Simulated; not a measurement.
LuTe in space group P-6m2 (No. 187; Lu on 1b, Te on 1e), DFT-PBE with PAW potentials, all energies at zero smearing, with the estimated change up to a 700 eV cutoff added, with one set of potentials and settings (totals compare only within such a set). Cell of 2 atoms (1 Lu, 1 Te): -21714.571 eV.

```
element                reference phase  E (eV/atom)
-------  -----------------------------  -----------
Lu       P6_3/mmc, 2 atoms in the cell  -14732.4262
Te         P3_221, 3 atoms in the cell   -6979.9590
```

Formation energy per atom, worked out: (-21714.571 − 1×(-14732.4262) − 1×(-6979.9590))/2 = -1.093 eV/atom (-105 kJ per mol of atoms), at 0 K, without zero-point energy or fitted corrections.

The first step of the workflow began from a Materials Project structure, measured or hypothetical; the Crystallography Open Database copy checked does not list it. COD files the formula under space group No. 225, so this cell is another polymorph or a model. Its standing as an ambient phase is unchecked. Symmetry was held in the PBE relaxation; its stability against distortions is not shown here. The workflow began spin-polarised and lost its moments. The references are the lowest solids computed at this level, not always the standard phases. Scalar-relativistic: spin–orbit coupling is off unless named, which matters more the heavier the elements.

Potentials: the later of the program's two PAW sets.
